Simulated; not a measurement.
Data:

Zr$_{2}$Cu:
```xyz
3
Lattice="-1.6154 1.6154 5.6015 1.6154 -1.6154 5.6015 1.6154 1.6154 -5.6015" Properties=species:S:1:pos:R:3 pbc="T T T"
Zr     0.0000     0.0000     3.8743
Zr     0.0000     0.0000     7.3287
Cu     0.0000     0.0000     0.0000
```

This is the PBE-relaxed structure.

Problem. All from plane-wave PAW PBE, unless another level is named. Give the density of states at the Fermi level.

Solution. 0.54 states/eV per atom (mean over ±0.08 eV).

Problem. And the formation energy from the elements (no fitted shifts)?

Solution. -0.15 eV/atom.

Space group I4/mmm (MoSi2 or CaC2 type). The workflow started from a Materials Project entry (that database holds measured and hypothetical structures alike); the Crystallography Open Database files this formula in space group No. 139, but the cells were not matched. Whether it is the stable phase at ambient conditions was not checked. Symmetry was held in the PBE relaxation; whether a distortion lowers the energy is not shown. No spin polarisation was allowed. The references are the lowest solids computed at this level, not always the standard phases. Scalar-relativistic: spin–orbit coupling is off unless named, which matters more the heavier the elements.

Potentials: the later of the program's two PAW sets.
